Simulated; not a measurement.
Input:

Input:
```yaml
crystal:
  lattice:
    - [3.9757744818, 0.0, 0.0]
    - [0.0, 3.9757744818, 0.0]
    - [0.0, 0.0, 3.8470600145]
  atoms:
    - { symbol: Ba, position: [0.5, 0.5, 0.5] }
    - { symbol: Ga, position: [0.0, 0.0, 0.0] }
    - { symbol: O, position: [0.5, 0.0, 0.0] }
    - { symbol: O, position: [0.0, 0.5, 0.0] }
    - { symbol: H, position: [0.0, 0.0, 0.5] }
kpoints:
  mp_grid: { grid: [6, 6, 6] }
hamiltonian:
  xc: pbesol
  pseudopotentials: { paw: { folder: ./paw }, kind: paw }
scf:
  occupations: { method: fixed }
phonons:
  method: dfpt
  response_accuracy: low
  qmesh: [3, 3, 3]
  interpolated_qmesh: [14, 14, 14]
  dielectric: true
  rigid_motions: translations
  temperatures: { t_max: 1000, t_step: 50 }
  qpath:
    path:
      - [[0.0, 0.0, 0.0], [0.0, 0.5, 0.0], [0.5, 0.5, 0.0], [0.0, 0.0, 0.0], [0.0, 0.0, 0.5], [0.0, 0.5, 0.5], [0.5, 0.5, 0.5], [0.0, 0.0, 0.5]]  # Γ-X-M-Γ-Z-R-A-Z
      - [[0.0, 0.5, 0.0], [0.0, 0.5, 0.5]]  # X-R
      - [[0.5, 0.5, 0.0], [0.5, 0.5, 0.5]]  # M-A
    npoints: 9
```

Output (shortened):

```
zone centre: on kpoints.mp_grid the ground state, and the responses unless they are solved on pairs of k-points, stand on 112 of the mesh's 216 k-points, …
Pseudopotentials: kind: paw
Pseudopotential: Ba, paw, valence charge 10
Pseudopotential: Ga, paw, valence charge 13
Pseudopotential: O, paw, valence charge 6
Pseudopotential: H, paw, valence charge 1
Functional definition: PBEsol
Crystal: 5 atoms, lattice volume = 60.810 Å³
Basis set: ecut = 420 eV, 1205 PW (Γ), exchange–correlation on 54×54×54 points (8 copies of the dense FFT grid, shifted against one another)
Bands: 23, of which v1, the nominal top of the filled ones, is band 18 counted from 1 (17 counted from 0)
Symmetry: 16 space group operations
k-points: 112 of 216 (irreducible under 1 space group operation, time reversal used)
PAW frozen core: Ba, regenerated for the run's functional, and the local potential with it
PAW frozen core: Ga, regenerated for the run's functional, and the local potential with it
PAW frozen core: O, regenerated for the run's functional, and the local potential with it
Initial density: superposition of atomic densities (chi_scale 0.1, normalization cell, long waves kept (reshape's long-wave potential 0.00 eV rms))
Initial wavefunctions: pseudopotential atomic-orbital guess
Eigensolver: davidson
Functional: x = pbesol(κ = 0.804, μ = 0.12345679012345678), c = pbesol(β = 0.046)
all-band conjugate gradients solve this SCF's bands
SCF 1 converged in 11 iterations: F = -10746.930514 eV  dr2 = 1.00e-11
── the response to a field inside a basis, on 14×14×10 k-points: an SCF that follows is theirs, and a resumed run solves both again ──
Crystal: 5 atoms, lattice volume = 60.810 Å³
Bands: 19, of which v1, the nominal top of the filled ones, is band 18 counted from 1 (17 counted from 0)
k-points: 140
Initial density: handed on by an earlier stage of this run
Initial wavefunctions: pseudopotential atomic-orbital guess (no wavefunctions were taken with the density)
Eigensolver: Dense (140 Hₖ)
all-band conjugate gradients don't solve this SCF's bands (scf.eigensolver.kind)
SCF 1 converged in 4 iterations: F = -10746.929297 eV  dr2 = 2.79e-8
WARN: field response: ε∞ stands inside a basis, on 14×14×10 points …
WARN: on the 14×14×14 q-mesh 5 entries of the irreducible table, 7.653e-3 modes per cell, the lowest at -46.56 cm⁻¹, stand at or below zero and are read as no …
SCF converged after 11 iterations
Free energy (F): -10746.930514 eV
Harris-Foulkes:  -10746.930514 eV  (|F-HF|=3.64e-12)
Internal energy: -10746.930514 eV  (E = F + TS)
E sigma→0 (E₀):  -10746.930514 eV
Fermi energy:    9.588154 eV
--- Per-component energies (eV) ---
  E_band       = -1.462691
  E_kinetic    = 624.224782
  E_local      = -2350.300663  (includes V_loc(G=0)·N_el)
  E_nonlocal   = 113.654526
  E_hartree    = 1270.451804
  E_xc         = -410.828302
  E_vxc        = -379.235999  (∫ρ·V_xc dr)
  E_paw        = -7384.525720  (= ΣΔE_a)
  E_vpaw       = -550.709403  (= ΣTr[D̂ρ^β])
  E_aug_tail   = 0.000473  (compensation charges beyond the density's cutoff)
  E_ewald      = -2610.692406
  E_core_change = 1.084992  (= ΣΔE_core)
  E_smearing   =  0.000000  (= −TS)
  E_closure    =  0.000000  (closes the sum)
  Σ components = -10746.930514   (vs F -10746.930514, Δ=0.00e0)
--- Band table (eV; the first three rows and the last of 112) ---
  k-point 0: bands = ["-15.4525", "-7.6934", "-7.0407", "-3.8550", "-3.8550", "-3.8417", "-3.7466", "-2.7614", "-0.6779", "-0.6779", "-0.4535", "5.3606", "5.5458", "5.5458", "7.9194", "8.3547", "9.0042", "9.0042", "13.7259", "14.3983", "16.1741", "16.5242", "16.9691"]
  k-point 1: bands = ["-15.4110", "-7.8267", "-7.0305", "-3.8614", "-3.8614", "-3.8169", "-3.7462", "-2.7581", "-0.5931", "-0.5931", "-0.3501", "5.1563", "5.4221", "5.4221", "7.9887", "8.0618", "8.8351", "8.8351", "13.0065", "14.9839", "15.4729", "17.1071", "17.7419"]
  k-point 2: bands = ["-15.3249", "-8.0904", "-7.0098", "-3.8738", "-3.8738", "-3.7677", "-3.7455", "-2.7514", "-0.4111", "-0.4111", "-0.1022", "4.5858", "5.1366", "5.1366", "7.5677", "8.5426", "8.5773", "8.5773", "11.2693", "16.1764", "16.8310", "17.4494", "18.1488"]
  k-point 111: bands = ["-15.1323", "-6.9339", "-6.9339", "-4.0486", "-4.0122", "-3.9448", "-3.9448", "-3.8701", "-1.2366", "-1.1498", "-1.1498", "2.2020", "5.2183", "8.4630", "8.7445", "8.7445", "9.0373", "9.5882", "15.7110", "15.7110", "16.0100", "18.8411", "19.1747"]
  band table: 23 of 23 bands, residual norms ≤ 1.0e-3 eV
--- Phonons (Γ-DFPT): 9 representative perturbations + reference, on 112 of 216 k-points (Σ response iterations 27) ---
  k mesh reduced under 1 symmetry operation, with k and −k counted as one. Each operation leaves every solved perturbation unchanged …
  ASR residual: 1.546e-4 → 0.000e0 eV/Å²; symmetrization residual: 1.319e-5 eV/Å²
  ASR residual per site (eV/Å²): 2.83e-5 1.55e-4 6.66e-5 6.66e-5 2.01e-5
  Γ frequencies (cm⁻¹): -46.56 0.00 0.00 0.00 153.82 153.82 162.88 225.15 259.58 259.58 444.88 444.88 872.78 872.78 922.42
  ε∞ (high-frequency dielectric tensor):
        5.659510     0.000000     0.000000
        0.000000     5.659510     0.000000
        0.000000     0.000000     7.930374
  ε⁰ (static dielectric tensor): not given — an optical mode at Γ is not stable, and the ionic part, a sum over the modes at Γ, is formed only where all of …
  softest optical mode at Γ: -46.56 cm⁻¹; the repairs (sum rule, projections) moved no ω² at Γ by more than (7.67 cm⁻¹)²
  Born effective charges Z* (e; rows j = field, columns β = displacement):
    site 0:
         2.61224    0.00000    0.00000
         0.00000    2.61224    0.00000
         0.00000    0.00000    3.08728
    site 1:
         3.63648    0.00000    0.00000
         0.00000    3.63648    0.00000
         0.00000    0.00000    3.71049
    site 2:
        -3.44254    0.00000    0.00000
         0.00000   -2.03949    0.00000
         0.00000    0.00000   -2.35372
    site 3:
        -2.03949    0.00000    0.00000
         0.00000   -3.44254    0.00000
         0.00000    0.00000   -2.35372
    site 4:
        -0.76670    0.00000    0.00000
         0.00000   -0.76670    0.00000
         0.00000    0.00000   -2.09033
  Z* charge neutrality: 1.582e-3 e pre-enforcement
  solved inside a basis spanned on kpoints, on 14×14×10 k-points transformed towards the longest dipole …
  optical modes at Γ without the LO–TO term, one row a degenerate level:
      ω (cm⁻¹)  modes    IR ((D/Å)²/amu)
        -46.56      1            29.6080
        153.82      2             1.4627
        162.88      1            14.5840
        225.15      1             0.0000
        259.58      2            37.3090
        444.88      2            31.6482
        872.78      2            13.7072
        922.42      1            77.9494
  optical modes at Γ + LO–TO along q̂ = [1.0000, 0.0000, 0.0000]:
      ω (cm⁻¹)  modes    IR ((D/Å)²/amu)
        -46.56      1            29.6080
        153.82      1             0.7314
        157.19      1             0.0383
        162.88      1            14.5840
        225.15      1             0.0000
        259.58      1            18.6545
        344.45      1             2.6800
        444.88      1            15.8241
        586.75      1            25.3142
        872.78      1             6.8536
        907.62      1            14.0310
        922.42      1            77.9494
  optical modes at Γ + LO–TO along q̂ = [0.0000, 1.0000, 0.0000]:
      ω (cm⁻¹)  modes    IR ((D/Å)²/amu)
        -46.56      1            29.6080
        153.82      1             0.7314
        157.19      1             0.0383
        162.88      1            14.5840
        225.15      1             0.0000
        259.58      1            18.6545
        344.45      1             2.6800
        444.88      1            15.8241
        586.75      1            25.3142
        872.78      1             6.8536
        907.62      1            14.0310
        922.42      1            77.9494
  optical modes at Γ + LO–TO along q̂ = [0.0000, 0.0000, 1.0000]:
      ω (cm⁻¹)  modes    IR ((D/Å)²/amu)
        125.13      1             0.2359
        153.82      2             1.4627
        225.15      1             0.0000
        259.58      2            37.3090
        374.67      1            18.6794
        444.88      2            31.6482
        872.78      2            13.7072
       1122.23      1           103.2261
  non-analytic LO–TO correction: the dipole-dipole term of the run's Born effective charges and high-frequency dielectric tensor (where they are solved with …
--- Phonons (arbitrary-q DFPT): 6 irreducible q on the 3×3×3 mesh ---
  q = [0.0000, 0.0000, 0.0000] (star 1, of the zone-centre solve; hermiticity 2.11e-6, symmetrization 1.10e-6): -46.56  0.00  0.00 0.00 153.82 153.82 162.88 225.15 259.58 259.58 444.88 444.88 872.78 872.78 922.42
  q = [0.0000, 0.0000, 0.3333] (star 2, 9 solved perturbations in 756 linear systems a pass and spin channel, the states on 96 of 216 k-point pairs; hermiticity 1.06e-6, symmetrization 1.86e-11): 86.85 86.85 129.36 148.40 148.40 164.24 262.07 277.83 277.83 …
  q = [0.0000, 0.3333, 0.0000] (star 4, 15 solved perturbations on 96 of 216 k-point pairs; hermiticity 9.61e-7, symmetrization 2.69e-11): 42.18 87.34 91.48 124.49 155.79 208.88 214.90 243.02 290.32 375.68 443.60 568.49 887.86 921.23 989.23
  q = [0.0000, 0.3333, 0.3333] (star 8, 15 solved perturbations on 144 of 216 k-point pairs; hermiticity 1.44e-6, symmetrization 2.58e-11): 87.74 97.25 114.33 161.99 182.93 221.91 249.18 260.19 309.79 354.15 421.00 479.50 888.44 891.92 1085.33
  q = [0.3333, 0.3333, 0.0000] (star 4, 9 solved perturbations in 1116 linear systems a pass and spin channel, the states on 144 of 216 k-point pairs; hermiticity 6.03e-7, symmetrization 3.19e-11): 57.63 93.59 95.24 117.01 213.51 234.46 248.05 254.10 267.68 …
  q = [0.3333, 0.3333, 0.3333] (star 8, 9 solved perturbations in 1674 linear systems a pass and spin channel, the states on 216 of 216 k-point pairs; hermiticity 1.82e-6, symmetrization 5.12e-11): 102.82 110.40 116.19 181.80 197.83 223.31 234.16 248.06 …
  sum rule: each row above includes the acoustic sum rule's correction from the zone centre's row sums; it moved no ω² by more than (2.33 cm⁻¹)²
  mesh force constants: q→R imaginary residual 1.57e-16; ASR residual 1.546e-4 → 0.000e0 eV/Å²; symmetrization residual 1.066e-14 eV/Å²
  interpolated dispersion: 85 rows × 15 modes
  density of states and harmonic sums: on the 14×14×14 q-mesh, interpolated from the force constants of a 3×3×3 supercell (with the dipole–dipole term)
  largest difference from the sums on the solved wave vectors: F 2.50e-2 eV, S 3.72e-5 and C_V 1.18e-5 eV/K
  zero-point energy: 0.354254 eV/cell   skipped modes (ω ≤ 0): 8, of them read as no rigid motion or as one in doubt …
```

Cost: about 22 core-minutes (a rough figure) on shared cores.

Space group P4/mmm. The start of the workflow was typed in or built on a structure type; neither database checked (COD, Materials Project) lists it. Its standing as an ambient phase is unchecked. The PBEsol relaxation kept the symmetry of its start. Scalar-relativistic: spin–orbit coupling is off unless named, which matters more the heavier the elements.

Potentials: the earlier of the program's two PAW sets. The files were generated under PBE; for other functionals the program regenerates the frozen cores, and for LDA and PBEsol the local potential too.

The program is a plane-wave DFT code.
